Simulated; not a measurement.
**Relaxing At (fcc)**

The computed numbers are results of r²SCAN, scalar-relativistic (no spin polarisation) in a plane-wave PAW code at 600 eV, Γ-centred 14×14×14 mesh, 0.05 eV Gaussian smearing. The datasets are the program's generated set soft_2.

Starting cell:

```xyz
1
Lattice="0.0000 2.9795 2.9795 2.9795 0.0000 2.9795 2.9795 2.9795 0.0000" Properties=species:S:1:pos:R:3 pbc="T T T"
At    0.0000    0.0000    0.0000
```

The steps in volume:

```tsv
run	level	k-mesh	kind	V (Å³/atom)	P (GPa)	E − E(final) (meV/atom)	gap on the mesh (eV)
1	PBE	6×6×6	fixed cell	52.90	-3.1	–	metal
2	PBE	6×6×6	fixed cell	51.82	-3.1	–	metal
3	PBE	6×6×6	fixed cell	49.23	-2.9	–	metal
4	PBE	6×6×6	fixed cell	46.76	-2.7	–	metal
5	PBE	6×6×6	fixed cell	44.43	-2.3	–	metal
6	r²SCAN	14×14×14	fixed cell	44.43	-2.2	9.0	metal
7	r²SCAN	14×14×14	fixed cell	43.76	-2.1	0.0	metal
```

At this volume the pressure is -2.1 GPa, so the search was stopped short, and this level's equilibrium lies at a smaller volume.

The final structure (symmetry read at 0.01 Å). It takes space group Fm-3m (No. 225, cubic). The conventional cell has a = 5.594 Å, b = 5.594 Å, c = 5.594 Å, α = 90.00°, β = 90.00°, γ = 90.00°. At (site symmetry m-3m) has 12 At at 3.96 Å as nearest neighbours. (Neighbours are counted to 15 % beyond the shortest distance.)

- At the final geometry the gap, band path included, is zero (metallic).
- The runs in the table took roughly 1.1 core-minutes.

**Reading the result.**

The calculation's cell holds 25 valence electrons, an odd number. Without magnetic order each band takes two, so one stays part-filled and the crystal must be a metal.

For elements this heavy, spin–orbit coupling would shift levels and gaps; it isn't included here. The cutoff lies a little under the one recommended for one of the datasets.
